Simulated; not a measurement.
How far is this Co₃W from the hull?

The calculation used an electronic-structure code, DFT PBE, scalar-relativistic, plane waves, PAW. Settings: cutoff 420 eV, Γ-centred meshes spaced at most about 0.3 Å⁻¹, and about 0.25 Å⁻¹ or finer for metals (2π included), Gaussian smearing. Spin is collinear.

The zero of energy is the elements' standard structures at the same level; no fitted shifts are applied.

All energies are static (0 K, no zero-point motion). Spin–orbit coupling, which can matter for W, is left out. Another magnetic order may lie lower.

The competitors are the elements and 2 reference phases of this chemical system (from databases or known types: Co3W, CoW), relaxed at the same level; some compounds that the Crystallography Open Database lists (Co7W6) aren't among them, so the margin is a lower bound.

The candidate was reached from: Co and W ordered on hcp sites.

```cif
data_structure
_symmetry_space_group_name_H-M 'P-6m2'
_symmetry_Int_Tables_number 187
_cell_length_a 2.6455
_cell_length_b 2.6455
_cell_length_c 8.2105
_cell_angle_alpha 90.000
_cell_angle_beta 90.000
_cell_angle_gamma 120.000
_cell_volume 49.76
loop_
_atom_site_label
_atom_site_type_symbol
_atom_site_symmetry_multiplicity
_atom_site_Wyckoff_symbol
_atom_site_fract_x
_atom_site_fract_y
_atom_site_fract_z
_atom_site_occupancy
Co1 Co 2 h 0.33333 0.66667 0.26339 1
Co2 Co 1 f 0.66667 0.33333 0.50000 1
W1 W 1 e 0.66667 0.33333 0.00000 1
```

Q: Is it stable, and against what?

A: Not the lowest form: another structure of the same formula lies lower. Its formation energy is 0.214 eV/atom. The lowest competing phase at this composition is this:

```csv
phase,space group,source,share of atoms,ΔE_f (eV/atom)
Co3W,P6_3/mmc (No. 194),COD,1.0000,-0.090
```

The candidate lies 0.30 eV/atom above this phase. Its margin to the true hull is at least that. The candidate matches no cell in the subsets of the Crystallography Open Database and the Materials Project at hand. A phase this far over the hull is unlikely to be made. It carries parallel moments up to 1.5 μB, small opposite ones on other atoms.
